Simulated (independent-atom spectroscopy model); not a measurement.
# Photoelectron survey of Bi₂Te₂Pb₅S₆

Material: Bi₂Te₂Pb₅S₆, density 7.417 g/cm³ (from a cell in the Crystallography Open Database). Simulated without chemical shifts from Dirac-Slater cross sections, dipole angular factors and TPP-2M paths; analyser transmission is flat. The TPP-2M gap parameter is set to 0, which shortens the paths if the solid is an insulator. Listed are full shells bound by more than 14 eV, with kinetic energy above 150 eV and area above 1 % of the strongest (a doublet is listed only if both partners pass the cuts on binding and kinetic energy, and then whole if its stronger partner passes 1 %); Auger lines and the 2s levels of N, O and F are left out, and shallow levels are bands in real solids.

Conditions: photon energy 1253.6 eV, 54.7° between source and analyser.

Peaks as binding energy (eV) (assignment, relative intensity): 18.1 (Pb 5d5/2, 11.0), 20.7 (Pb 5d3/2, 7.7), 23.8 (Bi 5d5/2, 4.9), 26.9 (Bi 5d3/2, 3.4), 40.4 (Te 4d5/2, 6.7), 41.9 (Te 4d3/2, 4.7), 83.3 (Pb 5p3/2, 8.7), 92.6 (Bi 5p3/2, 3.7), 103.3 (Te 4p, 8.3), 106.4 (Pb 5p1/2, 3.2), 119.0 (Bi 5p1/2, 1.3), 136.9 (Pb 4f7/2, 100.0), 141.7 (Pb 4f5/2, 78.0), 147.0 (Pb 5s, 3.4), 157.0 (Bi 4f7/2, 42.8), 159.3 (Bi 5s, 1.4), 162.3 (Bi 4f5/2, 33.3), 162.5 (S 2p3/2, 10.6), 163.6 (S 2p1/2, 5.4), 169.4 (Te 4s, 2.3), 230.9 (S 2s, 11.3), 412.2 (Pb 4d5/2, 66.5), 434.3 (Pb 4d3/2, 43.6), 440.1 (Bi 4d5/2, 26.6), 464.0 (Bi 4d3/2, 17.4), 573.0 (Te 3d5/2, 37.8), 583.4 (Te 3d3/2, 25.8), 643.5 (Pb 4p3/2, 25.1), 678.8 (Bi 4p3/2, 9.8), 761.9 (Pb 4p1/2, 6.5), 805.2 (Bi 4p1/2, 2.4), 820.8 (Te 3p3/2, 13.2), 870.8 (Te 3p1/2, 5.7), 891.8 (Pb 4s, 5.3), 939.0 (Bi 4s, 1.9), 1006.0 (Te 3s, 3.1).
